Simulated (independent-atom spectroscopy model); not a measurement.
# TlAgTe: neutron scattering length density

Material: TlAgTe, density 8.872 g/cm³ (from a cell in the Crystallography Open Database). Computed from tabulated neutron scattering lengths and cross sections; absorption goes as the wavelength, and magnetic scattering is left out.

Wavelength 2.5 Å.

* Scattering length density: 2.48 × 10⁻⁶ Å⁻²
* Critical q: 0.0112 Å⁻¹
* Absorption coefficient: 1.21 cm⁻¹
* Incoherent coefficient: 0.0107 cm⁻¹
* N × coherent cross section (no crystal structure): 0.222 cm⁻¹
* 1/e length, absorption and incoherent: 8.22 mm
* X-ray scattering length density at Cu Kα (rₑNΣf₁, Henke): 60.3 × 10⁻⁶ Å⁻²
